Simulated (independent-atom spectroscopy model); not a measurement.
**Angle-resolved photoemission from 1.5 nm VO₂ on MgO**

Calculated: angle-resolved photoelectron peak ratio of a uniform film on a substrate, with effective attenuation lengths from TPP-2M inelastic mean free paths (nominal band gaps) corrected for elastic scattering by the single-scattering albedo, Dirac-Hartree-Slater cross sections, magic-angle geometry in the dipole approximation. Angles are from the surface normal. Film VO₂ (4.19 g/cm³) on MgO (3.58 g/cm³), photon energy 1486.7 eV, peaks V 2p3/2 (film) and Mg 1s (substrate).

Attenuation lengths: 1.76 nm for the film peak in the film, 0.481 nm for the substrate peak in the film and 0.545 nm in the substrate.

The ratio is R = R∞·[1 − exp(−d/(L_f cos θ))]/exp(−d/(L_s cos θ)), with L_f and L_s the first two lengths and R∞ = 0.9939 the ratio of the bulk signals, which holds the third.

```tsv
emission angle (°)	film/substrate ratio
0	12.9
10	13.7
20	16.4
30	22.8
40	39.2
45	57.4
50	93.5
55	177
```
